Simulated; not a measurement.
YN (rock salt), relaxed with HSE06 (plane waves, PAW): a = b = c = 4.8820 Å, α = β = γ = 90.00°.

* **gap (eV)**: 1.08
* **B₀ by P(V) fit (GPa)**: 172

Task: The same phase is relaxed and computed with r²SCAN in the same code. What are the cell and these values now?

Result: a = b = c = 4.8958 Å, α = β = γ = 90.00°.

- gap (eV): 0.58
- B₀ by P(V) fit (GPa): 169

All cells were relaxed under the symmetry of their starts (and spin orders); stability against distortions was not tested throughout. Rows with no word on spin ran without spin polarisation. Scalar-relativistic: spin–orbit coupling is off unless named, which matters more the heavier the elements.

Potentials: the later of the program's two PAW sets.

The program is a plane-wave DFT code.
